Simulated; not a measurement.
# Al₂GaSb₃: phonons across the zone

Computed with DFT PBE, scalar-relativistic, plane waves, PAW. Cutoff 420 eV, 12×12×2 k-points (Γ-centred), fixed occupations. No spin polarisation. Phonons by linear response, acoustic sum rule imposed.

Equilibrium structure at this level:
```
CELL_PARAMETERS angstrom
4.38589 0.00000 0.00000
-2.19294 3.79829 0.00000
0.00000 0.00000 21.67219
ATOMIC_POSITIONS crystal
Al 0.66667 0.33333 0.16657
Al 0.66667 0.33333 0.83342
Al 0.33333 0.66667 0.33342
Al 0.33333 0.66667 0.66657
Ga 0.66667 0.33333 0.50034
Ga 0.33333 0.66667 0.00034
Sb 0.66667 0.33333 0.29143
Sb 0.66667 0.33333 0.62484
Sb 0.66667 0.33333 0.95829
Sb 0.33333 0.66667 0.12484
Sb 0.33333 0.66667 0.45829
Sb 0.33333 0.66667 0.79143
```

The structure comes from a generated guess, relaxed at this level; another structure or a mixture of phases may lie lower. Spin–orbit coupling is left out, which matters for heavy elements. The q mesh is coarse, so values between its points are rough.

Force constants from linear response on a 2×2×1 q mesh.

(1) Is the structure dynamically stable on this mesh?

(2) Give the frequencies (cm⁻¹; i marks imaginary ones) at the irreducible q points, in fractions of the reciprocal vectors, the Γ row without the LO field.

Results:

(1) Yes, on this mesh: no mode is imaginary.

(2)
| q | star | frequencies |
| --- | --- | --- |
| 0.000 0.000 0.000 | 1 | 0 0 0 29 29 32 32 42 42 45 45 45 45 68 74 122 128 146 202 202 203 203 205 207 295 295 296 296 302 302 302 302 304 311 312 316 |
| 0.000 -0.500 0.000 | 3 | 45 49 55 57 58 61 61 63 64 72 76 84 124 136 139 141 141 143 186 188 193 193 197 198 279 279 280 281 284 284 288 290 307 309 310 319 |

Time and hardware: the PBE phonon run behind this took 41 min on 4 threads of AMD EPYC 9R45 (Zen 5), with a peak memory of 7.8 GiB. Launch command: `dft run input.yaml --threads 4 --pin off --max-ram 8192MiB --backend cpu --events-out ev --progress --plain --runs-dir out`. The host was shared with other jobs. The program was a development build.
